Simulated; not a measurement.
HfTe2:
```
HfTe2
1.0
    3.98008     0.00000     0.00000
   -1.99004     3.44685     0.00000
    0.00000     0.00000     7.20059
Hf Te
1 2
Direct
  0.00000   0.00000   0.00000
  0.33333   0.66667   0.24581
  0.66667   0.33333   0.75419
```

Relaxed with PBE. Special points in fractions of this cell's reciprocal vectors: Γ (0.000, 0.000, 0.000); M (0.500, 0.000, 0.000); K (0.333, 0.333, 0.000); A (0.000, 0.000, 0.500); L (0.500, 0.000, 0.500); H (0.333, 0.333, 0.500).

Q: List the band energies nearest the Fermi level at these points for the unnamed program at the PBE level (PAW).

A: In eV from the Fermi level; about four levels below and three above (degenerate sets whole), none deeper than 8.9 eV; points with the same levels are listed once.

```
k                          below                above
-  -----------------------------  -------------------
Γ        -4.89 -2.07 -2.07 -0.39       0.36 0.36 0.81
M        -2.60 -2.28 -2.14 -1.18       0.10 2.39 2.43
K  -3.56 -3.56 -2.33 -2.33 -2.33       1.48 2.28 2.28
A        -4.01 -2.18 -2.04 -2.04  0.25 0.25 0.91 0.91
L        -2.25 -1.41 -0.99 -0.09       2.39 2.44 3.67
H  -3.71 -3.71 -2.69 -2.05 -2.05       1.55 1.83 1.83
```

Space group P-3m1 (CdI2 type). The first step of the workflow began from a Materials Project structure, measured or hypothetical; the Crystallography Open Database copy checked does not list it. Its standing as an ambient phase is unchecked. Symmetry was held in the PBE relaxation; its stability against distortions is not shown here. No spin polarisation was allowed. A crystal of weakly bound layers computed without a dispersion correction: the cell and the soft elastic constants depend strongly on that. Scalar-relativistic: spin–orbit coupling is off unless named, which matters more the heavier the elements.

Potentials: the later of the program's two PAW sets.
